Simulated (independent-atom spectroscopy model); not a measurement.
Angle-resolved photoemission from 20 nm La₂O₃ on Al₂O₃

Model calculation of the angle-resolved photoelectron peak ratio of a uniform film on a substrate, with effective attenuation lengths from TPP-2M inelastic mean free paths (nominal band gaps) corrected for elastic scattering by the single-scattering albedo, Dirac-Hartree-Slater cross sections, magic-angle geometry in the dipole approximation. Angles are from the surface normal. Film La₂O₃ (6.38 g/cm³) on Al₂O₃ (3.95 g/cm³), photon energy 9251.7 eV, peaks La 2p3/2 (film) and Al 1s (substrate).

Attenuation lengths: 4.84 nm for the film peak in the film, 9.10 nm for the substrate peak in the film and 12.7 nm in the substrate.

The ratio is R = R∞·[1 − exp(−d/(L_f cos θ))]/exp(−d/(L_s cos θ)), with L_f and L_s the first two lengths and R∞ = 2.971 the ratio of the bulk signals, which holds the third.

```tsv
emission angle (°)	film/substrate ratio
0	26.3
10	27.3
20	30.4
30	37.3
40	52.1
45	66.3
50	90.6
55	137
```
